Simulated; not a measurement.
MoPt2-type RaAl₂

Method: LDA, scalar-relativistic; no spin polarisation; PAW, 600 eV, 10×10×10 k-mesh, Gaussian smearing of 0.05 eV; PAW files: the program's generated set soft_2.

```yaml
crystal:
  lattice:
    - [-1.75771, 2.67046, 4.67944]
    - [1.75771, -2.67046, 4.67944]
    - [1.75771, 2.67046, -4.67944]
  atoms:
    - { symbol: Ra, position: [0.00000, 0.00000, 0.00000] }
    - { symbol: Al, position: [0.64875, 0.64875, 0.00000] }
    - { symbol: Al, position: [0.35125, 0.35125, 0.00000] }
```

The structure was built from a prototype; whether the compound forms in it isn't claimed.

The cell has space group Immm (read at 0.01 Å). In it the stress is 0.00, -0.01, -0.05, 0.00, 0.00, 0.00 GPa and the largest force component 0.003 eV/Å. Each change below starts from this cell, without further relaxation. Stress is in GPa, positive in compression, in the order xx, yy, zz, yz, xz, xy; energies are counted from the cell above and are free energies with the smearing's entropy, which match forces and stress in a metal.

**Question.** What happens when atom 3 (Al) is moved by 0.08 Å along x?

**Answer.** The energy changes by 1.5 meV per cell, and the force on it along the shift is -0.0388 eV/Å (−F/u = 0.49 eV/Å²). Stress: -0.02, 0.00, -0.04, 0.00, 0.50, 0.00.
| atom | Fx (eV/Å) | Fy | Fz |
| --- | --- | --- | --- |
| Ra1 | 0.072 | 0.000 | 0.008 |
| Al2 | -0.033 | 0.000 | -0.006 |
| Al3 | -0.039 | 0.000 | -0.002 |
In a harmonic crystal the energy would rise by −½F·u = ½ × 0.49 × 0.08² eV = 1.6 meV, close to the run's value; the rest is anharmonic or numerical.

**Question.** What stress follows from an engineering strain of -2 % in yy, atoms carried along?

**Answer.** 0.42, 1.31, 0.27, 0.00, 0.00, 0.00 GPa; the energy changes by 7.1 meV per cell.
```tsv
atom	Fx (eV/Å)	Fy	Fz
Ra1	0.000	0.000	0.000
Al2	0.000	0.000	0.102
Al3	0.000	0.000	-0.102
```
The change of the stress over the strain gives a clamped-atom stiffness of about 66 GPa for this component, a secant value that lies under the elastic constant in tension and over it in compression, by several per cent for each per cent of strain.
In a harmonic crystal the energy would rise by V(½Cε² − σ₀ε), with σ₀ the stress of the unstrained cell, = 7.1 meV, which matches.

No spin–orbit coupling, a notable omission for heavy elements.

Timing: 3 timed runs behind this (LDA single point; inputs of 3 atoms) took 6 to 26 s of wall time each, on 4 threads (processor not recorded). The program was a development build.
